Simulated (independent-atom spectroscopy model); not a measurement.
MnH₂Cl₂O: neutron scattering length density

Material: MnH₂Cl₂O, density 2.381 g/cm³ (from a DFT-relaxed cell). Computed from tabulated neutron scattering lengths and cross sections; absorption goes as the wavelength, and magnetic scattering is left out.

Input settings:

```yaml
task: "neutron"
elements: ["Mn", "H", "Cl", "O"]
counts: [1, 2, 2, 1]
density: 2.381   # g/cm^3
wavelength: 1.54   # A
hydrogen: "deuterium"
```

Wavelength 1.54 Å, hydrogen as deuterium at the same cell volume (the density given is that of the natural compound).

```
Scattering length density                                : 3.44 × 10⁻⁶ Å⁻²
Critical q                                               : 0.0132 Å⁻¹
Absorption coefficient                                   : 0.685 cm⁻¹
Incoherent coefficient                                   : 0.150 cm⁻¹
N × coherent cross section (no crystal structure)        : 0.401 cm⁻¹
1/e length, absorption and incoherent                    : 12.0 mm
X-ray scattering length density at Cu Kα (rₑNΣf₁, Henke) : 19.4 × 10⁻⁶ Å⁻²
```
